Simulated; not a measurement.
**Computed scan of one atom of the cell: InI (space group Cmcm)**

InI (space group Cmcm)

```
InI
1.0
    2.43565    -6.52063     0.00000
    2.43565     6.52063     0.00000
    0.00000     0.00000     4.93259
In I
2 2
Direct
  0.39417   0.60583   0.75000
  0.60583   0.39417   0.25000
  0.14370   0.85630   0.75000
  0.85630   0.14370   0.25000
```

In this cell atom 3 (I, nearest neighbour In at 3.266 Å; its periodic images, 4.9 Å or more away, move with it) is moved by s along Cartesian z, unit vector (0.000, 0.000, 1.000); all other atoms and the cell stay fixed.

All values below come from PBE (plane waves to 420 eV, PAW, scalar-relativistic). k mesh 6×6×6 (Γ-centred), Fermi-Dirac smearing 0.05 eV. Energies are smeared free energies. Compression counts positive. F∥ is the force on the atom along that direction. F⊥ is the part of the force across the line. InI was relaxed with its symmetry unable to fall. Spin-orbit coupling is left out, though I is heavy. The zero of ΔE is the undisplaced structure.

```csv
s (Å),ΔE (meV/cell),F∥ (eV/Å),P (GPa),|F⊥| (eV/Å)
-0.980,551,1.416,2.30,0.261
-0.784,315,0.996,1.48,0.123
-0.588,157,0.632,0.83,0.042
-0.392,62,0.350,0.37,0.007
-0.196,14,0.150,0.09,0.001
0.000,0,0.000,0.00,0.001
0.196,14,-0.150,0.09,0.001
0.392,62,-0.350,0.37,0.007
0.588,157,-0.632,0.83,0.042
0.784,315,-0.996,1.48,0.123
0.980,551,-1.416,2.30,0.261
```

Summary:

| Property | Value |
|---|---|
| Energy at s = 0.980 Å | 551 meV/cell |
| Force along the line at s = -0.980 Å | 1.42 eV/Å |
| Symmetry of the curve | even: the same for both signs |
| Shape of the curve | a single well with its minimum at or next to zero displacement |
| Force constant k = d²E/ds² at s = 0 (finite differences) | 0.72 eV/Å² |
| Harmonic estimate at the end of the scan | ½ks² = 348 meV/cell against the computed 551 meV/cell, so the well is stiffer than harmonic there |

The 11 points together took about 2.7 core-minutes (a rough figure).

(A displaced cell: forces are minus the slopes of the energy, force constants its curvatures, and phonons follow from these.)
